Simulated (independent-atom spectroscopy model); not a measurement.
# Ion backscattering of Mg₂Al₂Se₅

Material: Mg₂Al₂Se₅, density 3.863 g/cm³ (from a DFT-relaxed cell). Simulated ion backscattering from a thin film (Rutherford cross sections with L'Ecuyer screening, mean atomic weights, no energy loss or resonances); ideal resolution, and atoms about as light as the ion give no peak.

Input settings:

```yaml
task: "rbs"
elements: ["Mg", "Al", "Se"]
counts: [2, 2, 5]
density: 3.863   # g/cm^3
ion: "He"
ion_energy: 2.0   # MeV
scattering_angle: 170   # deg
```

Conditions: 2 MeV ⁴He ions, scattering angle 170°.

```
energy (keV)  assignment  relative intensity  kinematic factor  cross section (b/sr)
        1034          Mg                 4.8            0.5170                 0.179
        1105          Al                 5.6            0.5525                 0.212
        1635          Se               100.0            0.8176                  1.50
```

Problem. How do the shares of the listed intensity compare with the atomic fractions?

Solution. Se: 90.6 % of the intensity, 55.6 % of the atoms; Al: 5.1 % of the intensity, 22.2 % of the atoms; Mg: 4.3 % of the intensity, 22.2 % of the atoms. The Rutherford cross section grows roughly as Z².
